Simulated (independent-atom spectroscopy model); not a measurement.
**Angle-resolved photoemission from 0.81 nm Sc on GaAs**

Model calculation of the angle-resolved photoelectron peak ratio of a uniform film on a substrate, with effective attenuation lengths from TPP-2M inelastic mean free paths (nominal band gaps) corrected for elastic scattering by the single-scattering albedo, Dirac-Hartree-Slater cross sections, magic-angle geometry in the dipole approximation. Angles are from the surface normal. Film Sc (2.77 g/cm³) on GaAs (5.32 g/cm³), photon energy 1486.7 eV, peaks Sc 2p3/2 (film) and Ga 2p3/2 (substrate).

Attenuation lengths: 2.44 nm for the film peak in the film, 0.990 nm for the substrate peak in the film and 0.826 nm in the substrate.

The ratio is R = R∞·[1 − exp(−d/(L_f cos θ))]/exp(−d/(L_s cos θ)), with L_f and L_s the first two lengths and R∞ = 0.9603 the ratio of the bulk signals, which holds the third.

```csv
emission angle (°),film/substrate ratio
0,0.614
10,0.630
20,0.682
30,0.786
40,0.982
45,1.14
50,1.38
55,1.76
```
